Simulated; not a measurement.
Each is relaxed and computed with plane-wave PAW LDA. Which is the only metal?
(A) Si2W, MoSi2 or CaC2 type
(B) WO3, Cmcm (W on 4c, O on 4b, O on 8g)
(C) SiO2, I4/mmm (Si on 8h, O on 8f, O on 8i)
(D) SiGe, wurtzite

A, Si2W, MoSi2 or CaC2 type. Si2W: metal; SiGe: gap 0.32 eV (indirect); SiO2: gap 5.35 eV; WO3: gap 1.23 eV (indirect). Not the usual ambient phase: SiO2, I4/mmm (Si on 8h, O on 8f, O on 8i). Standing as an ambient phase not checked: SiGe, wurtzite; WO3, Cmcm (W on 4c, O on 4b, O on 8g). Unstable at this level: SiO2, I4/mmm (Si on 8h, O on 8f, O on 8i). All cells were relaxed under the symmetry of their starts (and spin orders); stability against distortions was not tested throughout. Rows with no word on spin ran without spin polarisation. Scalar-relativistic: spin–orbit coupling is off unless named, which matters more the heavier the elements.

Potentials: the later of the program's two PAW sets.
